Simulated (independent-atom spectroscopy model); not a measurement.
## X-ray reflectivity of TaN / Si

Simulated: specular X-ray reflectivity by Parratt recursion with Névot-Croce roughness and Henke factors; no beam divergence or background; θ is the grazing angle of incidence, not 2θ. Photon energy 8047.8 eV; layers from the top.

| layer | density (g/cm³) | thickness (nm) | roughness of its top (nm) |
| --- | --- | --- | --- |
| TaN | 13.37 | 14.8 | 0.29 |
| Si | 2.33 | substrate | 0.92 |

(θ (°), log₁₀ R): (0.100, -0.01), (0.150, -0.02), (0.200, -0.03), (0.250, -0.04), (0.300, -0.06), (0.350, -0.08), (0.400, -0.11), (0.450, -0.21), (0.500, -0.55), (0.550, -1.52), (0.600, -1.18), (0.650, -1.21), (0.700, -1.64), (0.750, -2.36), (0.800, -2.10), (0.850, -1.91), (0.900, -2.02), (0.950, -2.39), (1.000, -2.84), (1.050, -2.73), (1.100, -2.55), (1.150, -2.59), (1.200, -2.81), (1.250, -3.12), (1.300, -3.23), (1.350, -3.12), (1.400, -3.08), (1.450, -3.18), (1.500, -3.37), (1.550, -3.53), (1.600, -3.56), (1.650, -3.53), (1.700, -3.56), (1.750, -3.66), (1.800, -3.78), (1.850, -3.87), (1.900, -3.90), (1.950, -3.92), (2.000, -3.97), (2.050, -4.05)

The reflectivity stays below one half from 0.5° on. Away from its ends the grid shows 5 minima deeper than 0.02 in log₁₀ R, and log₁₀ R is -4.1 at 2.05°.
